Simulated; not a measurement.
BeS (NiAs type, P6_3/mmc), DFT-PBEsol with PAW potentials. The conduction-band minimum lies at K, with 2 equivalent valleys. Second derivatives d²E/dk² of the lowest band at one valley (eV·Å²), along Cartesian directions:

```
direction  d²E/dk²
---------  -------
[100]        12.79
[010]        12.79
[001]        21.58
[110]        12.79
[101]        17.18
[011]        17.18
```

**Question.** Find the principal effective masses, the density-of-states mass and the conductivity mass.

**Answer.** Off-diagonal terms follow from H_xy = H[110] − (H_xx + H_yy)/2, and m*/mₑ = 7.620 eV·Å² over each eigenvalue: 0.35, 0.60, 0.60. One valley's DOS mass (m₁m₂m₃)^(1/3) = 0.50, conductivity mass 3/(Σ 1/mᵢ) = 0.48 mₑ.

**Question.** What effective density of states Nc follows at 300 K for parabolic valleys?

**Answer.** Nc = 2.509e19 × 2 × (0.50)^(3/2) ≈ 1.8e19 cm⁻³.

The start of the workflow was typed in or built on a structure type; neither database checked (COD, Materials Project) lists it. COD files the formula under space group No. 216, so this cell is another polymorph or a model. Whether it is the stable phase at ambient conditions was not checked. The cell was relaxed with PBEsol under the symmetry of its start. At this level the phase is dynamically unstable (imaginary phonons).

Potentials: the earlier of the program's two PAW sets. The files were generated under PBE; for other functionals the program regenerates the frozen cores, and for LDA and PBEsol the local potential too.

Edges and masses are those of Kohn–Sham bands, whose gap is no quasiparticle gap.
